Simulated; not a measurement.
Structure search for LiPb

All numbers below come from an electronic-structure code, DFT PBE, scalar-relativistic, plane waves, PAW. All cells share a 420 eV cutoff and Γ-centred k meshes spaced at most about 0.3 Å⁻¹ (about 0.25 or finer for metals, 2π included). No spin polarisation.

Formation energies are uncorrected and refer to the elements' standard structures at the same level.

All energies are static (0 K, no zero-point motion). Only the structures computed here compete, so a lower one can exist. The k mesh leaves some 4 meV/atom of noise in the energy of each metallic cell. Spin–orbit coupling, which can matter for Pb, is left out.

Invented guesses and database cells were relaxed alike, and ends that match in structure were merged. ΔE counts from the first row. Coordination counts all near atoms (those within 1.25 times the shortest distance at each site; a plus sign parts nearer from farther groups; a slash parts the counts of unlike sites). The ends were matched against large subsets of the Crystallography Open Database and the Materials Project, so a missing match doesn't prove that a structure is unreported.

```tsv
#	reached from	type and space group	atoms	Å³/atom	coordination	ΔE (meV/atom)	gap on mesh (eV)	in databases	checks
1	a cell as deposited in COD	caesium chloride, Pm-3m (No. 221)	2	22.7	Li 8+6, Pb 8+6	0	0.00	COD	no imaginary mode at Γ (other wave vectors untested)
2	random cell	tetragonally distorted caesium chloride, P4/mmm (No. 123)	2	22.8	Li 8+6, Pb 8+6	2	0.00	loose match only	-
3	close-packed layers stacked AB	P-6m2 (No. 187)	2	24.1	Li 6+6, Pb 6+6	62	0.00	no match	no imaginary mode at Γ (other wave vectors untested)
4	random cell	CuPt (L1_1), R-3m (No. 166)	2	24.1	Li 6+6, Pb 6+6	80	0.00	no match	-
5	NaS type (P6_3/mmc)	P6_3/mmc (No. 194)	8	26.5	Li 6+6/8+6, Pb 11	84	0.00	no match	-
6	ordered superstructure of fcc	Pmmn (No. 59)	4	24.1	Li 10, Pb 10	93	0.00	no match	no imaginary mode on a 2×2×1 q mesh
7	zinc blende type (F-43m)	zinc blende, F-43m (No. 216)	2	31.4	Li 4, Pb 4	732	0.00	no match	-
```

The first two are tied within the noise. The first: Space group Pm-3m (No. 221), cubic, a = 3.569 Å. Around Li lie 8 Pb at 3.09 Å and 6 Li at 3.57 Å; Pb has 8 Li at 3.09 Å and 6 Pb at 3.57 Å. Its energy over the elements is −0.28 eV/atom. It is a structure that the Crystallography Open Database (COD) lists.

```cif
data_structure
_symmetry_space_group_name_H-M 'Pm-3m'
_symmetry_Int_Tables_number 221
_cell_length_a 3.5690
_cell_length_b 3.5690
_cell_length_c 3.5690
_cell_angle_alpha 90.000
_cell_angle_beta 90.000
_cell_angle_gamma 90.000
_cell_volume 45.46
loop_
_atom_site_label
_atom_site_type_symbol
_atom_site_symmetry_multiplicity
_atom_site_Wyckoff_symbol
_atom_site_fract_x
_atom_site_fract_y
_atom_site_fract_z
_atom_site_occupancy
Li1 Li 1 b 0.50000 0.50000 0.50000 1
Pb1 Pb 1 a 0.00000 0.00000 0.00000 1
```

The second: Space group P4/mmm (No. 123), tetragonal, a = 3.595 Å, c = 3.532 Å. Li has 8 Pb at 3.10 Å and 6 Li at 3.53–3.59 Å; around Pb lie 8 Li at 3.10 Å and 6 Pb at 3.53–3.59 Å. Counting all near atoms, the first and the second both have Li 8+6, Pb 8+6. Cells relaxed within their symmetry can be saddle points.

```xyz
2
Lattice="3.5949 0.0000 0.0000 0.0000 3.5949 0.0000 0.0000 0.0000 3.5324" Properties=species:S:1:pos:R:3 pbc="T T T"
Li    1.7974    1.7974    0.0000
Pb    0.0000    0.0000    1.7662
```
